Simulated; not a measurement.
## Al₂O, a known structure type with other elements, at an estimated volume

```xyz
6
Lattice="0.0000 3.2444 3.2444 3.2444 0.0000 3.2444 3.2444 3.2444 0.0000" Properties=species:S:1:pos:R:3 pbc="T T T"
Al    4.0555    4.0555    4.0555
Al    4.0555    2.4333    2.4333
Al    2.4333    2.4333    4.0555
Al    2.4333    4.0555    2.4333
O     0.0000    0.0000    0.0000
O     1.6222    1.6222    1.6222
```

Method: r2SCAN, no spin polarisation; PAW, plane waves to 500 eV, 7×7×7 Γ-centred mesh, gaussian occupations (width 0.0215 eV), atoms fixed.

**Electronic structure.** It is a metal, with about 2.1 states/eV a cell as the mean within 0.25 eV of the Fermi level, mostly O p (35 %), Al s (34 %) and Al p (28 %).
**Stress.** The pressure is 45.8 GPa (compression positive), so with the atoms held at these fractions the cell would first expand.
**Formation energy.** 1.19 eV an atom against the elements' usual phases (free molecules for gases, crystals otherwise, with no correction for O₂ or N₂), so at this geometry it isn't bound against them. Relaxing would lower it.
**Forces.** The forces vanish by the symmetry of the sites.
**Charges.** Bader charges in e: Al +1.73, O -1.12. In the mean Al gives up most and O takes most. There are 2 density maxima away from the nuclei.

Origin: a known structure type with other elements, at an estimated volume, so it need not be a known compound. Caveats: many states at the Fermi level without spin polarisation, so a magnetic state may lie lower; atoms or cell far from equilibrium.

Timing: the run behind this (6 atoms in its input) took 2.4 min of wall time on one thread (processor not recorded). Command: `dft run input.yaml --threads 1 --pin off --max-ram 2560MiB --backend cpu --events-out ev --progress --plain --runs-dir out`. The program was a development build.
